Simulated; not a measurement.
According to the unnamed program at the PBE level (PAW), FeTe$_{2}$ in the orthorhombic phase (Pnnm; Fe on 2a, Te on 4g) relaxes to a = 5.257 Å, b = 6.257 Å, c = 3.896 Å. Fe has 6 nearest neighbours from 2.56 Å (octahedral). Against the elements it lies at -0.17 eV/atom, with no fitted shifts.

It is gapped at this level: 0.07 eV (indirect). The hole mass is 0.26, 0.49, 0.80 mₑ (principal values). The magnetic state found is non-magnetic (starting moments vanished).

An equation-of-state fit gives a bulk modulus of 94.7 GPa.

The workflow started from an entry of the Crystallography Open Database (COD). Its standing as an ambient phase is unchecked. The PBE relaxation kept the symmetry of its start; whether a distortion lowers the energy is not shown. The workflow began spin-polarised and lost its moments. The references are the lowest solids computed at this level, not always the standard phases. Scalar-relativistic: spin–orbit coupling is off unless named, which matters more the heavier the elements.

Potentials: the later of the program's two PAW sets.
